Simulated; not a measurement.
TaNi3:
```yaml
crystal:
  lattice:
    - [-1.77723, 1.77723, 3.66137]
    - [1.77723, -1.77723, 3.66137]
    - [1.77723, 1.77723, -3.66137]
  atoms:
    - { symbol: Ta, position: [0.00000, 0.00000, 0.00000] }
    - { symbol: Ni, position: [0.50000, 0.50000, 0.00000] }
    - { symbol: Ni, position: [0.75000, 0.25000, 0.50000] }
    - { symbol: Ni, position: [0.25000, 0.75000, 0.50000] }
```

Relaxed with LDA. Special points in fractions of this cell's reciprocal vectors: Γ (0.000, 0.000, 0.000); X (0.000, 0.000, 0.500); P (0.250, 0.250, 0.250); N (0.000, 0.500, 0.000); M (0.500, 0.500, -0.500); S (0.309, 0.691, -0.309); S0 (-0.309, 0.309, 0.309); R (-0.118, 0.118, 0.500); G (0.500, 0.500, -0.118).

### Question
List the band energies nearest the Fermi level at these points for plane-wave PAW LDA.

### Answer
In eV from the Fermi level; about four levels below and three above (degenerate sets whole), none deeper than 8.9 eV; points with the same levels are listed once.

| k | below | above |
|---|---|---|
| Γ | -1.61 -1.35 -0.96 -0.34 | 1.17 1.17 1.38 1.38 |
| X | -1.39 -1.27 -0.78 -0.28 | 0.32 0.96 1.11 |
| P | -1.69 -1.66 -1.66 -1.02 | 0.92 0.92 1.17 1.17 |
| N | -1.48 -1.02 -0.84 -0.49 | 0.29 2.02 2.51 |
| M | -1.02 -1.02 -0.87 -0.84 -0.34 | 1.78 2.65 2.77 2.77 |
| S | -1.40 -1.07 -0.84 -0.53 | 0.63 2.35 2.66 |
| R | -1.17 -1.16 -0.72 -0.57 | 1.03 1.66 1.89 |

Space group I4/mmm. The workflow started from a Materials Project entry (that database holds measured and hypothetical structures alike); the Crystallography Open Database files this formula in space group No. 139, but the cells were not matched. Whether it is the stable phase at ambient conditions was not checked. The cell was relaxed with LDA under the symmetry of its start; its stability against distortions is not shown here. No spin polarisation was allowed. Scalar-relativistic: spin–orbit coupling is off unless named, which matters more the heavier the elements.

Potentials: the later of the program's two PAW sets.
